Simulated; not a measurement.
The start is a randomly generated symmetric cell of ZrCl4 (space group No. 221). Cell shape, volume and atoms are optimised at zero target pressure with PBE (plane waves to 420 eV, PAW, scalar-relativistic). The first steps use a coarse 4×4×4 k-mesh.

Input geometry:
```
ZrCl4
1.0
    6.67177     0.00000     0.00000
    0.00000     6.67177     0.00000
    0.00000     0.00000     6.67177
Cl Zr
8 2
Direct
  0.22580   0.22580   0.22580
  0.77420   0.77420   0.22580
  0.77420   0.22580   0.77420
  0.22580   0.77420   0.77420
  0.22580   0.22580   0.77420
  0.77420   0.77420   0.77420
  0.22580   0.77420   0.22580
  0.77420   0.22580   0.22580
  0.50000   0.50000   0.50000
  0.00000   0.00000   0.00000
```

Q: How large is the pressure on the unrelaxed cell, and of which sign?

A: -4.1 GPa (negative: the cell is under tension).

Q: Which atoms feel the largest initial force, and how large is it?

A: 1.69 eV/Å, on Cl1, Cl2, Cl3, Cl4, Cl5, Cl6, Cl7, Cl8 (atoms numbered as listed).

Q: Does the structure survive the relaxation? Give the final space group.

A: The space group goes from Pm-3m (No. 221) to Im-3m (No. 229), with 5 atoms in the primitive cell.

Q: How much energy is released per atom?

A: 0.37 eV/atom.

Q: How does the volume per atom move from start to end?

A: -20.2 %, from 29.70 to 23.70 Å³/atom.

Q: How do the shortest distances between atoms change?

A: The closest pairs of elements (up to four, under 3.6 Å), start → end: Cl–Zr 2.61 → 2.68 Å; Cl–Cl 3.01 → 3.09 Å.

Q: Is the relaxed structure metallic? Give its gap.

A: Zero, with touching bands (no spin-orbit coupling). The gap comes from the SCF mesh and the high-symmetry points alone.

Q: Write out the relaxed structure.

A: 
Space group Im-3m (No. 229); a = b = c = 6.1881 Å, α = β = γ = 90.00°

```json
[
 {"atom": "Cl", "site": "8c", "symmetry": ".-3m", "x": "0.2500", "y": "0.2500", "z": "0.2500"},
 {"atom": "Zr", "site": "2a", "symmetry": "m-3m", "x": "0.0000", "y": "0.0000", "z": "0.0000"}
]
```
(The calculation used a cell of 5 atoms; values per cell refer to that cell.)

Final values are on a 11×11×11 k-mesh of the relaxed cell. No spin polarisation in the result. No Hubbard U is applied.

The run could not lose the symmetry of its start: the end is stationary, and may be a saddle point rather than a minimum.

The relaxed structure here is a generated cell of ZrCl4: the first start was made by a random draw of sites in a space group, and the end was not matched to a known phase here, so it may be hypothetical.
